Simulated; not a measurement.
Input file for the unnamed code:

Unnamed-code input:
```yaml
crystal:
  lattice:
    - [-2.4385, 3.904, 1.6185]
    - [2.4385, -3.904, 1.6185]
    - [2.4385, 3.904, -1.6185]
  atoms:
    - { symbol: C, position: [0.407892, 0.0, 0.907892] }
    - { symbol: C, position: [0.592108, 0.5, 0.592108] }
    - { symbol: C, position: [0.592108, 0.0, 0.092108] }
    - { symbol: C, position: [0.407892, 0.5, 0.407892] }
    - { symbol: C, position: [0.435605, 0.863863, 0.571742] }
    - { symbol: C, position: [0.792121, 0.863863, 0.928258] }
    - { symbol: C, position: [0.564395, 0.136137, 0.428258] }
    - { symbol: C, position: [0.207879, 0.136137, 0.071742] }
kpoints:
  mp_grid: { grid: [9, 9, 9] }
basis: { xc_grid: 2 }
hamiltonian:
  xc: pbesol
  pseudopotentials: { kind: paw }
scf:
  occupations: { method: gaussian, width: 0.05 }
relax:
  f_tol: 0.02
  max_steps: 150
  cell: {}
output: { eigenvalues: true }
```

Output (shortened):

```
Relaxation: its limit of steps is 150 (relax.max_steps)
Pseudopotentials: kind: paw
Pseudopotential: C, paw, valence charge 4
Functional definition: PBEsol
Crystal: 8 atoms, lattice volume = 61.632 Å³
Basis set: ecut = 420 eV, 1213 PW (Γ), exchange–correlation on 72×72×72 points (8 copies of the dense FFT grid, shifted against one another)
Bands: 24, of which v1, the nominal top of the filled ones, is band 16 counted from 1 (15 counted from 0)
Symmetry: 8 space group operations
Space group: Imma (ITA 74), of the structure as read, at distance tolerance 4.0e-5 Å
k-points: 125 of 729
PAW frozen core: C, regenerated for the run's functional, and the local potential with it
Initial wavefunctions: pseudopotential atomic-orbital guess
Eigensolver: davidson
Functional: x = pbesol(κ = 0.804, μ = 0.12345679012345678), c = pbesol(β = 0.046)
all-band conjugate gradients solve this SCF's bands
SCF 1 converged in 7 iterations: F = -1970.382752 eV  dr2 = 1.50e-8
relax step   1: F+E_penalty+E_count = -1970.38275154 eV  Δ(F+E_penalty+E_count) = +0.000e0 eV  max|allowed force component| = 2.016e0 eV/Å  Δτ_max = 0.0000 Å  P = -2.447 GPa  Ω = 61.632 Å³  (7 SCF iters, dr2 threshold 1.00e-7 eV, accepted)
density extrapolation: transplant  |δρ|_rms = 1.019e-1 e/Å³  SAD shift = 2.890e-2 e/Å³
Crystal: 8 atoms, lattice volume = 60.224 Å³
Basis set: ecut = 420 eV, 1157 PW (Γ), exchange–correlation on 72×72×72 points (8 copies of the dense FFT grid, shifted against one another)
Initial density: handed on by an earlier stage of this run
Initial wavefunctions: those handed on with the density
SCF 2 converged in 6 iterations: F = -1970.496501 eV  dr2 = 1.79e-7
relax step   2: F+E_penalty+E_count = -1970.49650133 eV  Δ(F+E_penalty+E_count) = -1.137e-1 eV  max|allowed force component| = 1.028e0 eV/Å  Δτ_max = 0.0352 Å  P = -0.824 GPa  Ω = 60.224 Å³  energy of the carried Pulay correction = +5.745e-3 eV  (6 SCF iters, …
density extrapolation: transplant  |δρ|_rms = 1.039e-1 e/Å³  SAD shift = 1.183e-2 e/Å³
Crystal: 8 atoms, lattice volume = 60.951 Å³
Basis set: ecut = 420 eV, 1193 PW (Γ), exchange–correlation on 72×72×72 points (8 copies of the dense FFT grid, shifted against one another)
SCF 3 converged in 6 iterations: F = -1970.543162 eV  dr2 = 6.24e-10
relax step   3: F+E_penalty+E_count = -1970.54316204 eV  Δ(F+E_penalty+E_count) = -4.666e-2 eV  max|allowed force component| = 6.557e-1 eV/Å  Δτ_max = 0.0083 Å  P = +0.034 GPa  Ω = 60.951 Å³  energy of the carried Pulay correction = +2.763e-3 eV  (6 SCF …
density extrapolation: transplant  |δρ|_rms = 1.040e-1 e/Å³  SAD shift = 8.419e-3 e/Å³
Crystal: 8 atoms, lattice volume = 61.209 Å³
Basis set: ecut = 420 eV, 1197 PW (Γ), exchange–correlation on 72×72×72 points (8 copies of the dense FFT grid, shifted against one another)
SCF 4 converged in 6 iterations: F = -1970.557543 eV  dr2 = 3.28e-10
relax step   4: F+E_penalty+E_count = -1970.55754261 eV  Δ(F+E_penalty+E_count) = -1.438e-2 eV  max|allowed force component| = 8.141e-2 eV/Å  Δτ_max = 0.0105 Å  P = +0.561 GPa  Ω = 61.209 Å³  energy of the carried Pulay correction = +1.713e-3 eV  (6 SCF …
density extrapolation: transplant  |δρ|_rms = 1.044e-1 e/Å³  SAD shift = 1.681e-3 e/Å³
Crystal: 8 atoms, lattice volume = 61.331 Å³
Basis set: ecut = 420 eV, 1205 PW (Γ), exchange–correlation on 72×72×72 points (8 copies of the dense FFT grid, shifted against one another)
SCF 5 converged in 4 iterations: F = -1970.557838 eV  dr2 = 6.98e-7
relax step   5: F+E_penalty+E_count = -1970.55783824 eV  Δ(F+E_penalty+E_count) = -2.956e-4 eV  max|allowed force component| = 1.285e-2 eV/Å  Δτ_max = 0.0015 Å  P = -0.190 GPa  Ω = 61.331 Å³  energy of the carried Pulay correction = +1.217e-3 eV  (4 SCF …
density extrapolation: transplant  |δρ|_rms = 1.040e-1 e/Å³  SAD shift = 6.634e-4 e/Å³
Crystal: 8 atoms, lattice volume = 61.272 Å³
SCF 6 converged in 3 iterations: F = -1970.558103 eV  dr2 = 2.14e-7
relax step   6: F+E_penalty+E_count = -1970.55810272 eV  Δ(F+E_penalty+E_count) = -2.645e-4 eV  max|allowed force component| = 5.894e-3 eV/Å  Δτ_max = 0.0007 Å  P = +0.049 GPa  Ω = 61.272 Å³  energy of the carried Pulay correction = +1.454e-3 eV  (3 SCF …
density extrapolation: transplant  |δρ|_rms = 1.041e-1 e/Å³  SAD shift = 3.096e-4 e/Å³
Crystal: 8 atoms, lattice volume = 61.292 Å³
SCF 7 converged in 4 iterations: F = -1970.558030 eV  dr2 = 4.20e-9
relax step   7: F+E_penalty+E_count = -1970.55802996 eV  Δ(F+E_penalty+E_count) = +7.276e-5 eV  max|allowed force component| = 1.221e-3 eV/Å  Δτ_max = 0.0005 Å  P =  0.000 GPa  Ω = 61.292 Å³  energy of the carried Pulay correction = +1.376e-3 eV  (4 SCF …
Crystal: 8 atoms, lattice volume = 61.292 Å³
Initial wavefunctions: pseudopotential atomic-orbital guess (no wavefunctions were taken with the density)
SCF 8 converged in 5 iterations: F = -1970.556607 eV  dr2 = 1.05e-11
relax step   8: F+E_penalty+E_count = -1970.55660680 eV  Δ(F+E_penalty+E_count) = +1.423e-3 eV  max|allowed force component| = 1.297e-3 eV/Å  Δτ_max = 0.0000 Å  P = -0.027 GPa  Ω = 61.292 Å³  stress off target by 5.60e-2 GPa  SCF on the basis re-selected at …
density extrapolation: transplant  |δρ|_rms = 1.041e-1 e/Å³  SAD shift = 1.019e-4 e/Å³
Crystal: 8 atoms, lattice volume = 61.285 Å³
SCF 9 converged in 3 iterations: F = -1970.556636 eV  dr2 = 5.30e-9
relax step   9: F+E_penalty+E_count = -1970.55663615 eV  Δ(F+E_penalty+E_count) = -2.935e-5 eV  max|allowed force component| = 1.660e-4 eV/Å  Δτ_max = 0.0001 Å  P = -0.001 GPa  Ω = 61.285 Å³  energy of the carried Pulay correction = +2.796e-5 eV  (3 SCF …
Crystal: 8 atoms, lattice volume = 61.285 Å³
SCF 10 converged in 4 iterations: F = -1970.556619 eV  dr2 = 3.43e-11
relax step  10: F+E_penalty+E_count = -1970.55661945 eV  Δ(F+E_penalty+E_count) = +1.670e-5 eV  max|allowed force component| = 1.543e-4 eV/Å  Δτ_max = 0.0000 Å  P = -0.001 GPa  Ω = 61.285 Å³  stress off target by 2.78e-3 GPa  SCF on the basis re-selected at …
SCF converged after 4 iterations
Stability not checked: this state was not tested for a lower state beside it, because too few of the mixer's solves of this state at the end of the SCF gave a …
Free energy (F): -1970.556619 eV
Harris-Foulkes:  -1970.556619 eV  (|F-HF|=1.36e-12)
Internal energy: -1970.556441 eV  (E = F + TS)
E sigma→0 (E₀):  -1970.556530 eV
Entropy (-TS):   -0.000179 eV (-0.022 meV/atom)
Fermi energy:    8.471134 eV
--- Per-component energies (eV) ---
  E_band       = -11.301147
  E_kinetic    = 724.478482
  E_local      = -925.350824  (includes V_loc(G=0)·N_el)
  E_nonlocal   = 218.560060
  E_hartree    = 249.412335
  E_xc         = -380.462428
  E_vxc        = -472.995342  (∫ρ·V_xc dr)
  E_paw        = -763.211845  (= ΣΔE_a)
  E_vpaw       = -54.818151  (= ΣTr[D̂ρ^β])
  E_aug_tail   = 0.000061  (compensation charges beyond the density's cutoff)
  E_ewald      = -1094.151086
  E_core_change = 0.168804  (= ΣΔE_core)
  E_smearing   = -0.000179  (= −TS)
  E_closure    = 0.000000  (closes the sum)
  Σ components = -1970.556619   (vs F -1970.556619, Δ=0.00e0)
--- Forces (eV/Å), atoms counted from 1 ---
  atom   1  C      0.00000000    -0.00015433     0.00000000
  atom   2  C      0.00000000     0.00015433     0.00000000
  atom   3  C      0.00000000     0.00015433     0.00000000
  atom   4  C      0.00000000    -0.00015433     0.00000000
  atom   5  C      0.00000000     0.00002704    -0.00000479
  atom   6  C      0.00000000    -0.00002704    -0.00000479
  atom   7  C      0.00000000    -0.00002704     0.00000479
  atom   8  C      0.00000000     0.00002704     0.00000479
  max |Σ_I F_I| component: 1.39e-17 eV/Å
--- Stress (GPa, compression-positive) ---
        0.000570       0.000000       0.000000
        0.000000      -0.002777       0.000000
        0.000000       0.000000      -0.000709
  P = ⅓ Tr σ = -0.0010 GPa (-0.010 kbar)
  The stress holds the Pulay correction. Without it, at fixed plane waves, as pw.x and ABINIT print it: P = -0.6578 GPa
  The stress includes an estimate of the error left by incomplete SCF convergence (largest component -0.0001 GPa).
--- Band table (eV; the first three rows and the last of 125) ---
  k-point 0: bands = ["-11.1888", "-6.0132", "-5.6271", "-5.1863", "-4.6852", "-4.4264", "-4.1209", "1.6830", "1.8070", "2.7668", "3.7936", "4.0303", "5.9282", "6.0810", "7.0835", "7.4676", "9.0671", "10.3182", "13.3522", "14.6314", "15.9882", "16.5892", "17.2056", "17.5022"]
  k-point 1: bands = ["-11.1111", "-6.5388", "-5.9595", "-5.4925", "-4.1832", "-4.0161", "-3.5557", "1.4956", "1.7616", "2.6541", "3.9022", "3.9087", "5.5664", "6.2531", "7.0868", "7.3414", "9.0855", "10.3523", "13.1644", "14.7685", "16.1980", "16.8502", "17.2368", "17.3255"]
  k-point 2: bands = ["-10.8787", "-7.5286", "-6.2152", "-5.9044", "-3.5678", "-3.3068", "-2.3151", "1.0148", "1.5105", "2.4994", "3.5220", "4.2001", "4.8675", "6.4107", "7.0034", "7.0912", "9.1628", "10.4969", "12.7642", "15.1569", "16.4571", "16.6679", "17.3991", "17.5501"]
  k-point 124: bands = ["-9.5248", "-9.3608", "-7.7262", "-5.9103", "-2.1136", "-1.0230", "-0.3833", "0.3413", "1.0073", "1.0520", "3.1068", "3.2382", "3.9084", "6.2230", "6.3648", "7.7404", "10.0285", "12.3205", "12.5128", "12.8296", "15.6704", "17.7650", "18.3573", "18.6109"]
  band table: 24 of 24 bands, residual norms ≤ 1.0e-3 eV
--- Relaxed structure (8 steps of the walk, 8 accepted, 2 SCFs on fresh bases) ---
  F+E_penalty+E_count = -1970.55661945 eV   max|allowed force component| = 1.543e-4 eV/Å   (the final SCF, on the basis selected at the relaxed cell)
to start a new deck from the relaxed geometry:
  cell:  # Å, volume = 61.2848 Å³
    - [-2.4373576166736743, 3.9055619108490185, 1.609495193202661]
    - [2.4373576166736743, -3.9055619108490185, 1.609495193202661]
    - [2.4373576166736743, 3.9055619108490185, -1.609495193202661]
  atoms:
    - { symbol: C, position: [0.4115077723583299, -5.551115123125783e-17, 0.91150777235833] }
    - { symbol: C, position: [0.5884922276416702, 0.5, 0.5884922276416702] }
    - { symbol: C, position: [0.5884922276416702, 2.7755575615628914e-17, 0.08849222764167017] }
    - { symbol: C, position: [0.4115077723583299, 0.5, 0.4115077723583299] }
    - { symbol: C, position: [0.4487719139547933, 0.8756105179400864, 0.5731613960147068] }
    - { symbol: C, position: [0.8024491219253795, 0.8756105179400864, 0.926838603985293] }
    - { symbol: C, position: [0.5512280860452069, 0.12438948205991379, 0.42683860398529316] }
    - { symbol: C, position: [0.19755087807462074, 0.12438948205991378, 0.07316139601470695] }
```

Cost: very roughly 2.1 core-minutes on shared cores.

The start of the workflow was typed in or built on a structure type; neither database checked (COD, Materials Project) lists it. It is not the phase usual at ambient conditions (space group No. 194, 227). The PBEsol relaxation kept the symmetry of its start; whether a distortion lowers the energy is not shown.

Potentials: the later of the program's two PAW sets.

The unnamed code is a plane-wave DFT program.
